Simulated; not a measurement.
Q: Each is relaxed and computed with plane-wave PAW PBE. Which is the only metal?
A) KCdCO3F, P-6m2 (Pearson symbol hP7)
B) In2O3, bixbyite
C) TlBr, P-6m2 (Tl on 1a, Br on 1f)
D) InAs, P-6m2 (In on 1a, As on 1f)

A: D, InAs, P-6m2 (In on 1a, As on 1f). InAs: metal; In2O3: gap 0.93 eV; TlBr: gap 2.30 eV (direct); KCdCO3F: gap 1.78 eV. Constructed cells (a structure type filled with these elements, in neither database checked): InAs, P-6m2 (In on 1a, As on 1f); TlBr, P-6m2 (Tl on 1a, Br on 1f). Not the usual ambient phase: TlBr, P-6m2 (Tl on 1a, Br on 1f); InAs, P-6m2 (In on 1a, As on 1f). Standing as an ambient phase not checked: KCdCO3F, P-6m2 (Pearson symbol hP7). Unstable at this level: KCdCO3F, P-6m2 (Pearson symbol hP7). All cells were relaxed under the symmetry of their starts (and spin orders); stability against distortions was not tested throughout. Spin–orbit coupling is left out wherever it is not named.

Potentials: the later of the program's two PAW sets.
